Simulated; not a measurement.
V₂NTe₂:
```
CELL_PARAMETERS angstrom
      3.25132     0.00000     0.00000
     -1.62566     2.81573     0.00000
      0.00000     0.00000    38.00000
ATOMIC_POSITIONS crystal
  Te 0.33333 0.66667 0.42378
  V  0.66667 0.33333 0.47612
  N  0.00000 0.00000 0.50000
  V  0.33333 0.66667 0.52388
  Te 0.66667 0.33333 0.57622
```
Free-standing layer in the xy plane with vacuum along z and no interaction between images.

Relaxed with r²SCAN+D4.

Problem. All from r²SCAN+D4 in a plane-wave PAW code, unless another level is named. Give the electronic character.

Solution. metallic.

Problem. Predict the gap with spin–orbit coupling.

Solution. none.

Problem. Next, the work function?

Solution. 4.19 eV.

Space group P-3m1 (M2XT2 MXene (fcc sites)-type). The layer was typed in or built on a layer type; whether it exists free-standing was not checked. Symmetry was held in the r²SCAN+D4 relaxation; whether a distortion lowers the energy is not shown. The workflow began spin-polarised and lost its moments. Spin–orbit coupling is left out wherever it is not named.

Potentials: the later of the program's two PAW sets.
